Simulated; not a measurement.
CsNdTe₂:
```
CsNdTe2
1.0
    2.34350     1.35302     8.89597
   -2.34350     1.35302     8.89597
    0.00000    -2.70605     8.89597
Cs Nd Te
1 1 2
Direct
  0.50000   0.50000   0.50000
  0.00000   0.00000   0.00000
  0.26912   0.26912   0.26912
  0.73088   0.73088   0.73088
```
Starting moments (μB, in the order of the atoms Cs Nd Te Te): 0.0 3.2 -0.1 -0.1.

Relaxed with r²SCAN. Special points in fractions of this cell's reciprocal vectors: Γ (0.000, 0.000, 0.000); T (0.500, 0.500, 0.500); H2 (0.818, 0.182, 0.500); H0 (0.500, -0.182, 0.182); L (0.500, 0.000, 0.000); S0 (0.341, -0.341, 0.000); S2 (0.659, 0.000, 0.341); F (0.500, 0.000, 0.500).

Task: List the band energies nearest the valence-band maximum at these points for plane-wave PAW r²SCAN.

Result: In eV from the valence-band maximum; about four levels below and three above (degenerate sets whole), none deeper than 8.9 eV; points with the same levels are listed once.

```
k                             below                above
----  -----------------------------  -------------------
Γ ↑         -1.27 -0.35 -0.16 -0.16       1.32 1.43 1.43
T ↑         -1.27 -0.92 -0.23 -0.23       1.14 1.38 1.38
H2 ↑        -1.24 -0.94 -0.87 -0.86       0.92 0.93 0.94
L ↑         -1.12 -1.01 -0.75 -0.54       0.90 0.97 1.06
S0 ↑        -1.24 -0.95 -0.90 -0.83       0.92 0.93 0.93
F ↑         -1.30 -1.21 -0.44 -0.42       0.92 1.00 1.08
Γ ↓     -1.28 -1.28 -0.25 0.00 0.00  2.38 2.75 2.75 2.76
T ↓   -1.23 -1.23 -0.89 -0.09 -0.09  2.35 2.59 2.72 2.72
H2 ↓        -1.58 -1.02 -1.02 -0.88       2.41 2.41 2.44
L ↓         -1.08 -0.99 -0.95 -0.65  2.38 2.45 2.52 2.52
S0 ↓        -1.58 -1.03 -1.03 -0.86       2.41 2.41 2.44
F ↓         -1.30 -1.17 -0.56 -0.53       2.18 2.40 2.46
```

Space group R-3m. The workflow started from an entry of the Crystallography Open Database (COD). Its standing as an ambient phase is unchecked. The r²SCAN relaxation kept the symmetry of its start; its stability against distortions is not shown here. Magnetic state: ferromagnetic, the only order run, not a proven ground state. The cell computed holds one magnetic atom, so no antiferromagnetic order was within reach. The 4f shell is in the valence, and the state reached may lie above the lowest one. Other orbital occupations within this spin state were not tried. No Hubbard U is applied. Scalar-relativistic: spin–orbit coupling is off unless named, which matters more the heavier the elements.

Potentials: the later of the program's two PAW sets.
